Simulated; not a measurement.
The cell below belongs to a search over invented structures; it isn't taken from experiment.

Input and command of a plane-wave DFT calculation:

```yaml
crystal:
  lattice:
    - [3.7686151112, 0.0, 0.0]
    - [0.0, 3.7686151112, 0.0]
    - [0.0, 0.0, 9.8794805985]
  atoms:
    - { symbol: Ca, position: [0.5, 0.5, 0.6783069675] }
    - { symbol: Ca, position: [0.5, 0.5, 0.3216930325] }
    - { symbol: Ti, position: [0.0, 0.0, 0.5] }
    - { symbol: O, position: [0.5, 0.0, 0.5] }
    - { symbol: O, position: [0.0, 0.5, 0.5] }
    - { symbol: O, position: [0.0, 0.0, 0.7019462193] }
    - { symbol: O, position: [0.0, 0.0, 0.2980537807] }
basis:
  ecutwfc: 420
kpoints:
  mp_grid: { grid: [8, 8, 4] }
hamiltonian:
  xc: pbe
scf:
  occupations: { method: gaussian, width: 0.02 }
output:
  forces: true
  stress: true
  eigenvalues: true
  write_density: true
  write_potential: true
  elf: true
  volumetric_format: npy
relax:
  adjacent_minimum: "off"
  f_tol: 0.01
  max_steps: 80
  cell: { stress_tol: 0.05 }
```

```bash
dft run input.yaml --threads 1 --pin off --max-ram 2560MiB --backend cpu --events-out ev --progress --plain --runs-dir out
```

Processor: Intel(R) Xeon(R) Processor @ 2.50GHz (Skylake/Cascade Lake), 1 thread, on a host shared with other jobs.

**Question.** Estimate time, memory and problem size.

**Answer.** About 110 s, peak memory 0.52 GiB. It solves 35 bands at 45 k points (after reduction by symmetry) with about 2753 plane waves (on the last cell), in 19 SCF iterations over 2 ionic steps.
